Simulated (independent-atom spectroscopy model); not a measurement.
# Cs₃VSe₄: electron backscattering and penetration

Material: Cs₃VSe₄, density 3.986 g/cm³ (from a DFT-relaxed cell). Monte Carlo simulation with 6000 electron tracks, free-atom Dirac elastic cross sections and the Joy-Luo stopping power; no straggling, secondaries or channelling.

Beam tilt 60° from the normal.

```tsv
beam (keV)	backscatter coefficient	mean exit energy / beam energy	depth holding 99 % of tracks (nm)	median deposition depth (nm)	radius holding 90 % of exits (nm)
2	0.52	0.74	67	15	39
10	0.55	0.80	720	180	420
15	0.56	0.81	1400	350	790
```

Run: 0.87 s of CPU time on 1 thread of Intel(R) Xeon(R) Processor @ 2.60GHz (shared host), peak memory 0.87 GiB.
